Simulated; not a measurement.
Interlayer sliding in a free bilayer taken from bulk GaS (beta-GaS type, space group P6_3/mmc): the upper half of the atoms below is shifted in the plane.

```
CELL_PARAMETERS angstrom
      3.59064     0.00000     0.00000
      1.79532     3.10958     0.00000
      0.00000     0.00000    27.34811
ATOMIC_POSITIONS crystal
  S  0.33333 0.33333 0.27380
  Ga 0.66667 0.66667 0.31373
  Ga 0.66667 0.66667 0.40328
  S  0.33333 0.33333 0.44308
  S  0.66667 0.66667 0.55692
  Ga 0.33333 0.33333 0.59672
  Ga 0.33333 0.33333 0.68627
  S  0.66667 0.66667 0.72620
```

In-plane vectors a = (3.591, 0.000) Å, b = (1.795, 3.110) Å, area 11.17 Å². The shift is s times the vector a (length 3.591 Å), so s = 1 restores the start. Atoms relax along the normal only. γ = [E(shift) − E(0)] / area.

Calculation: PBE-D3(BJ) (plane waves to 420 eV, PAW, scalar-relativistic). k mesh 11×11×1 (Γ-centred), Fermi-Dirac smearing 0.05 eV. E is the zero-smearing estimate. GaS was relaxed with its symmetry unable to fall. The zero of γ is zero shift.

```json
[
 {"s": "0.000", "γ (mJ/m²)": "0.0"},
 {"s": "0.083", "γ (mJ/m²)": "5.9"},
 {"s": "0.167", "γ (mJ/m²)": "19.4"},
 {"s": "0.250", "γ (mJ/m²)": "35.0"},
 {"s": "0.333", "γ (mJ/m²)": "withheld"},
 {"s": "0.417", "γ (mJ/m²)": "55.9"},
 {"s": "0.500", "γ (mJ/m²)": "58.7"},
 {"s": "0.583", "γ (mJ/m²)": "55.9"},
 {"s": "0.667", "γ (mJ/m²)": "withheld"},
 {"s": "0.750", "γ (mJ/m²)": "35.0"},
 {"s": "0.833", "γ (mJ/m²)": "19.4"},
 {"s": "0.917", "γ (mJ/m²)": "5.9"}
]
```

Question: Fit a Fourier form (three harmonics of 1 − cos and sin) to the given rows and predict γ at s = 0.333.

Answer: Least squares on the 10 given rows: γ = (28.97)·[1 − cos(2πs)] + (2.80)·[1 − cos(4πs)] + (0.41)·[1 − cos(6πs)], in mJ/m²; root-mean-square residual 0.11 mJ/m². At 0.333 the fit gives 47.7 mJ/m²; the calculation gives 48.0 mJ/m², so the interpolation is off by -0.3 (-0.6 %). 

(The slope of γ gives the shear force per area between the displaced halves; near zero shift its curvature is an elastic stiffness.)
